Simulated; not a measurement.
Ti₂N:
```cif
data_N4Ti8
_chemical_formula_sum 'Ti8 N4'
_space_group_name_H-M_alt 'I41/amd :1'
_space_group_IT_number 141
_space_group_name_Hall 'I 4bw 2bw -1bw'
_cell_length_a 4.14632
_cell_length_b 4.14632
_cell_length_c 8.87372
_cell_angle_alpha 90.000
_cell_angle_beta 90.000
_cell_angle_gamma 90.000
loop_
_atom_site_label
_atom_site_type_symbol
_atom_site_symmetry_multiplicity
_atom_site_Wyckoff_symbol
_atom_site_fract_x
_atom_site_fract_y
_atom_site_fract_z
_atom_site_occupancy
Ti1 Ti 8 e 0.00000 0.00000 0.23099 1
N1 N 4 a 0.00000 0.00000 0.00000 1
```
(The calculation used a cell of 6 atoms; values per cell refer to that cell.)

Relaxed with PBE.

Problem. Which orbitals make up the states near the Fermi level in PBE in a plane-wave PAW code?

Solution. Within 0.5 eV of the Fermi level: Ti 3d 93 %. Projections are on Löwdin-orthogonalised atomic valence shells; empty p or d shells of many metals are not among them.

Problem. Tabulate the density of states.

Solution. States/eV per cell of 6 atoms, in 0.25 eV bins, energy from the Fermi level.

| E (eV) | total | Ti 3d | N 2p | Ti 4s |
|---|---|---|---|---|
| -7.85 | 0.00 | 0.00 | 0.00 | 0.00 |
| -7.60 | 0.00 | 0.00 | 0.00 | 0.00 |
| -7.35 | 0.00 | 0.00 | 0.00 | 0.00 |
| -7.10 | 0.00 | 0.00 | 0.00 | 0.00 |
| -6.85 | 0.00 | 0.00 | 0.00 | 0.00 |
| -6.60 | 0.86 | 0.25 | 0.47 | 0.11 |
| -6.35 | 3.66 | 0.85 | 2.05 | 0.58 |
| -6.10 | 3.98 | 1.00 | 2.29 | 0.51 |
| -5.85 | 4.26 | 1.05 | 2.52 | 0.49 |
| -5.60 | 3.58 | 0.85 | 2.17 | 0.38 |
| -5.35 | 3.83 | 0.88 | 2.37 | 0.39 |
| -5.10 | 4.59 | 1.15 | 2.98 | 0.26 |
| -4.85 | 7.15 | 2.10 | 4.68 | 0.16 |
| -4.60 | 6.57 | 1.67 | 4.56 | 0.09 |
| -4.35 | 5.76 | 1.35 | 4.13 | 0.04 |
| -4.10 | 2.43 | 0.56 | 1.76 | 0.01 |
| -3.85 | 0.93 | 0.23 | 0.67 | 0.00 |
| -3.60 | 0.40 | 0.09 | 0.28 | 0.01 |
| -3.35 | 0.15 | 0.05 | 0.04 | 0.04 |
| -3.10 | 0.23 | 0.09 | 0.03 | 0.08 |
| -2.85 | 0.36 | 0.16 | 0.04 | 0.13 |
| -2.60 | 0.65 | 0.30 | 0.08 | 0.22 |
| -2.35 | 1.32 | 0.71 | 0.13 | 0.42 |
| -2.10 | 1.73 | 0.98 | 0.11 | 0.56 |
| -1.85 | 2.99 | 1.92 | 0.12 | 0.82 |
| -1.60 | 4.14 | 3.18 | 0.11 | 0.68 |
| -1.35 | 5.21 | 4.24 | 0.12 | 0.59 |
| -1.10 | 7.04 | 6.02 | 0.15 | 0.47 |
| -0.85 | 5.76 | 4.92 | 0.14 | 0.31 |
| -0.60 | 5.27 | 4.69 | 0.14 | 0.13 |
| -0.35 | 2.85 | 2.66 | 0.09 | 0.02 |
| -0.10 | 2.54 | 2.37 | 0.08 | 0.03 |
| 0.15 | 2.74 | 2.52 | 0.10 | 0.06 |
| 0.40 | 3.65 | 3.36 | 0.12 | 0.10 |
| 0.65 | 6.03 | 5.57 | 0.13 | 0.17 |
| 0.90 | 5.53 | 5.11 | 0.17 | 0.12 |
| 1.15 | 5.24 | 4.89 | 0.17 | 0.07 |
| 1.40 | 5.48 | 5.10 | 0.21 | 0.06 |
| 1.65 | 5.86 | 5.44 | 0.23 | 0.07 |
| 1.90 | 6.50 | 6.10 | 0.23 | 0.05 |
| 2.15 | 6.84 | 6.45 | 0.24 | 0.04 |
| 2.40 | 9.47 | 8.89 | 0.41 | 0.06 |
| 2.65 | 9.18 | 8.52 | 0.44 | 0.08 |
| 2.90 | 7.57 | 6.98 | 0.35 | 0.10 |

Space group I4_1/amd (anti-anatase). The workflow started from a Materials Project entry (that database holds measured and hypothetical structures alike); the Crystallography Open Database files this formula in space group No. 141, but the cells were not matched. Its standing as an ambient phase is unchecked. The PBE relaxation kept the symmetry of its start; of distortions, only those at the zone centre were tested. The run is not spin-polarised.

Potentials: the later of the program's two PAW sets.
